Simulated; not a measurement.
A run. Input:

Input:
```yaml
crystal:
  lattice:
    - [1.2294033822, 0.7097963737, 7.8158125797]
    - [-1.2294033822, 0.7097963737, 7.8158125797]
    - [0.0, -1.4195927473, 7.8158125797]
  atoms:
    - { symbol: C, position: [0.921625386, 0.921625386, 0.921625386] }
    - { symbol: C, position: [0.078374614, 0.078374614, 0.078374614] }
    - { symbol: C, position: [0.2549546073, 0.2549546073, 0.2549546073] }
    - { symbol: C, position: [0.7450453927, 0.7450453927, 0.7450453927] }
kpoints:
  mp_grid: { grid: [19, 19, 19] }
  band_path:
    path:
      - [[0.0, 0.0, 0.0], [0.5, 0.5, 0.5], [0.8278350386, 0.1721649614, 0.5]]  # Γ-T-H_2
      - [[0.5, -0.1721649614, 0.1721649614], [0.5, 0.0, 0.0], [0.0, 0.0, 0.0], [0.3360824807, -0.3360824807, 0.0]]  # H_0-L-Γ-S_0
      - [[0.6639175193, 0.0, 0.3360824807], [0.5, 0.0, 0.5], [0.0, 0.0, 0.0]]  # S_2-F-Γ
    npoints: 16
basis: { xc_grid: 2 }
hamiltonian:
  xc: pbesol
  pseudopotentials: { kind: paw }
scf:
  n_extra_bands: 8
  convergence: { dr2_threshold: 0.0000000001 }
  occupations: { method: gaussian, width: 0.05 }
checkpoint: { write: metal.run }
output:
  forces: true
  stress: true
  eigenvalues: true
  cutoff_correction: 700 eV
  dos:
    e_range: [-15.0, 12.0]
    de: 0.05
    nscf_kmesh: { grid: [29, 29, 29] }
    projected: { site_lists: { cell: [C] } }
```

Output (shortened):

```
basis.fft_grid_basis auto: the FFT boxes are laid along the combinations [[1, 0, -1], [0, 1, -1], [0, 0, 1]] of the cell's own vectors, 2.459, 2.459 and 7.944 …
Pseudopotential: C, paw, valence charge 4
Functional definition: PBEsol
Crystal: 4 atoms, lattice volume = 40.922 Å³
Basis set: ecut = 420 eV, 783 PW (Γ), FFT grids on a1−a3, a2−a3, a3, exchange–correlation on 36×36×108 points (8 copies of the dense FFT grid, shifted against one another)
Bands: 16, of which v1, the nominal top of the filled ones, is band 8 counted from 1 (7 counted from 0)
Symmetry: 12 space group operations
Space group: R-3m (ITA 166), of the structure as read, at distance tolerance 3.4e-5 Å
k-points: 670 of 6859
SCF iter   1: F=—  HF=-986.759708 eV  |F-HF|=—  |Δ(HF+E_count)|=         —  Δρ=3.79e-3  dr2=3.72e-3  ethr=1.77e-3  ⟨swp⟩=6.4  Hψ=55778  notcnv=0  defer=395
preconditioner: auto → none
SCF iter   2: F=—  HF=-986.760104 eV  |F-HF|=—  |Δ(HF+E_count)|=   3.95e-4  Δρ=1.80e-3  dr2=7.97e-4  ethr=2.33e-5  ⟨swp⟩=2.9  Hψ=22636  notcnv=0  defer=1125
SCF iter   3: F=—  HF=-986.760525 eV  |F-HF|=—  |Δ(HF+E_count)|=   4.22e-4  Δρ=6.14e-4  dr2=5.49e-4  ethr=4.98e-6  ⟨swp⟩=2.7  Hψ=16671  notcnv=0  defer=1125
SCF iter   4: F=—  HF=-986.760419 eV  |F-HF|=—  |Δ(HF+E_count)|=   1.06e-4  Δρ=1.23e-4  dr2=2.36e-6  ethr=3.43e-6  ⟨swp⟩=2.1  Hψ=11815  notcnv=0  defer=1125
SCF iter   5: F=—  HF=-986.760423 eV  |F-HF|=—  |Δ(HF+E_count)|=   4.18e-6  Δρ=2.76e-5  dr2=2.05e-7  ethr=1.47e-8  ⟨swp⟩=2.0  Hψ=14077  notcnv=0  defer=1125
SCF iter   6: F=—  HF=-986.760423 eV  |F-HF|=—  |Δ(HF+E_count)|=   1.28e-7  Δρ=1.40e-5  dr2=6.10e-8  ethr=1.28e-9  ⟨swp⟩=2.0  Hψ=14488  notcnv=0  defer=1138
SCF iter   7: F=—  HF=-986.760423 eV  |F-HF|=—  |Δ(HF+E_count)|=  9.18e-10  Δρ=2.83e-6  dr2=1.20e-9  ethr=3.81e-10  ⟨swp⟩=2.9  Hψ=15240  notcnv=0  defer=1138
SCF iter   8: F=-986.760423 eV  HF=-986.760423 eV  |F-HF|=7.56e-11  |Δ(HF+E_count)|=   2.22e-9  Δρ=8.74e-7  dr2=8.57e-11  ethr=1.00e-12  ⟨swp⟩=9.4  Hψ=48618  notcnv=0
SCF 1 converged in 8 iterations: F = -986.760423 eV  dr2 = 8.57e-11
NSCF: frozen V_eff on 115 k-points
NSCF: frozen V_eff on 2255 k-points
SCF converged after 8 iterations
Free energy (F): -986.760423 eV
Harris-Foulkes:  -986.760423 eV  (|F-HF|=7.56e-11)
Internal energy: -986.760423 eV  (E = F + TS)
E sigma→0 (E₀):  -986.760423 eV
Estimated correction to a cutoff of 700 eV: -0.015016 eV
Fermi energy:    5.411119 eV
--- Per-component energies (eV) ---
  E_band       = -60.211830
  E_kinetic    = 363.254725
  E_local      = -804.916248  (includes V_loc(G=0)·N_el)
  E_nonlocal   = 109.673913
  E_hartree    = 268.044573
  E_xc         = -190.308857
  E_vxc        = -236.501039  (∫ρ·V_xc dr)
  E_paw        = -381.928110  (= ΣΔE_a)
  E_vpaw       = -27.812300  (= ΣTr[D̂ρ^β])
  E_aug_tail   = 0.000034  (compensation charges beyond the density's cutoff)
  E_ewald      = -350.664854
  E_core_change = 0.084402  (= ΣΔE_core)
  E_smearing   =  0.000000  (= −TS)
  E_closure    =  0.000000  (closes the sum)
  Σ components = -986.760423   (vs F -986.760423, Δ=0.00e0)
  [band-id]    e_kinetic+e_local+e_nonlocal+2·e_hartree+e_vxc+e_vpaw+e_augmentation_tail = -60.211769   (vs E_band -60.211830, Δ=6.07e-5)
--- Forces (eV/Å), atoms counted from 1 ---
  atom   1  C      0.00000000     0.00000000     0.00064656
  atom   2  C      0.00000000     0.00000000    -0.00064656
  atom   3  C      0.00000000     0.00000000     0.00008527
  atom   4  C      0.00000000     0.00000000    -0.00008527
  max |Σ_I F_I| component: 1.22e-19 eV/Å
--- Stress (GPa, compression-positive) ---
        0.001569       0.000000       0.000000
        0.000000       0.001569       0.000000
        0.000000       0.000000      -0.016168
  P = ⅓ Tr σ = -0.0043 GPa (-0.043 kbar)
--- Band table (eV; the first three rows and the last of 670) ---
  k-point 0: bands = ["-14.2019", "-14.1043", "-2.7540", "-1.8454", "2.3939", "2.3939", "2.3961", "2.3961", "8.6279", "12.9405", "13.7511", "13.7511", "13.7549", "13.7549", "16.9237", "16.9393"]
  k-point 1: bands = ["-14.1358", "-14.0389", "-2.6731", "-1.7684", "2.1249", "2.1284", "2.2500", "2.2534", "8.7145", "13.0085", "13.7790", "13.7908", "14.0375", "14.0415", "16.6917", "16.7102"]
  k-point 2: bands = ["-13.9379", "-13.8426", "-2.4313", "-1.5384", "1.3785", "1.3859", "1.8639", "1.8691", "8.9744", "13.2094", "13.8097", "13.8378", "14.8485", "14.8527", "16.0239", "16.0584"]
  k-point 669: bands = ["-14.1121", "-14.0635", "-2.4054", "-2.0881", "2.1235", "2.1298", "2.2492", "2.2548", "10.1102", "10.6864", "13.7764", "13.7986", "14.0309", "14.0477", "16.6572", "16.7483"]
```

Cost: roughly 80 core-seconds on shared cores.

The workflow started from a Materials Project entry (that database holds measured and hypothetical structures alike); the Crystallography Open Database files this formula in space group No. 166, but the cells were not matched. It is not the phase usual at ambient conditions (space group No. 194, 227). The PBEsol relaxation kept the symmetry of its start; its stability against distortions is not shown here. A crystal of weakly bound layers computed without a dispersion correction: the cell and the soft elastic constants depend strongly on that.

Potentials: the later of the program's two PAW sets.

The program is a plane-wave DFT code.
